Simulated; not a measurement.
B13C2 in space group R-3m (No. 166; B on 3b, B on 18h, B on 18h, C on 6c) at seven volumes, DFT-PBEsol with PAW potentials, shape and atoms relaxed at each. One row is withheld.

```json
[
 {"V (Å³/atom)": "6.705", "P (GPa)": "25.15"},
 {"V (Å³/atom)": "6.926", "P (GPa)": "15.61"},
 {"V (Å³/atom)": "7.147", "P (GPa)": "7.27"},
 {"V (Å³/atom)": "7.368", "P (GPa)": "0.00"},
 {"V (Å³/atom)": "7.589", "P (GPa)": "?"},
 {"V (Å³/atom)": "7.810", "P (GPa)": "-11.88"},
 {"V (Å³/atom)": "8.031", "P (GPa)": "-16.70"}
]
```

Fit the shown pressures and predict the withheld one.

Third-order Birch–Murnaghan: P = (3/2)B₀(x^(7/2) − x^(5/2))[1 + (3/4)(B′ − 4)(x − 1)] with x = (V₀/V)^(2/3). Least squares on the six rows gives V₀ = 7.368 Å³/atom, B₀ = 226.0 GPa, B′ = 3.53. At V = 7.589, x = 0.9805 and P = -6.34 GPa. The run itself gave -6.35 GPa.

The first step of the workflow began from a Materials Project structure, measured or hypothetical; the Crystallography Open Database copy checked does not list it. Whether it is the stable phase at ambient conditions was not checked. The PBEsol relaxation kept the symmetry of its start; whether a distortion lowers the energy is not shown.

Potentials: the later of the program's two PAW sets.
